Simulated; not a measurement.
**Relaxing Si**

System: Si in a typed cell, space group P-1, 2 atoms, 20.01 Å³ an atom.

```
Si
1.0
     0.00000    2.71500    2.71500
     2.71500    0.00000    2.71500
     2.71500    2.71500    0.00000
Si
2
Direct
  0.00000 0.00000 0.00000
  0.27000 0.24000 0.26500
```

Calculated by all-electron LAPW (development build of 0.2): PBE, scalar-relativistic, point nuclei, basis target 0.25 meV an atom. Sampling: 4×4×4 Γ-centred k-points, Fermi–Dirac smearing of 0.02 eV. No spin polarisation. Zone sampling is far from converged. Atoms are numbered as listed.

Task: The atoms are relaxed to the program's default stop, the cell held. What is gained, and where does the structure end?

Result: The free energy falls by 33.7 meV an atom. Less a common shift, the atoms move by up to 0.050 Å in the cell's frame. Forces left are under 0.001 eV/Å. 

```
CELL_PARAMETERS angstrom
0.00000 2.71500 2.71500
2.71500 0.00000 2.71500
2.71500 2.71500 0.00000
ATOMIC_POSITIONS crystal
Si 0.01000 0.99500 0.00750
Si 0.26000 0.24500 0.25750
```

Time and hardware: the PBE relaxation behind this (2 atoms in its input) took 12 s of wall time on one thread (processor not recorded). Command: `dft run in.yaml --backend cpu --pin off --plain --threads 1 --events-out e.ndjson --runs-dir o`. The host was shared with other jobs, which can slow a run.
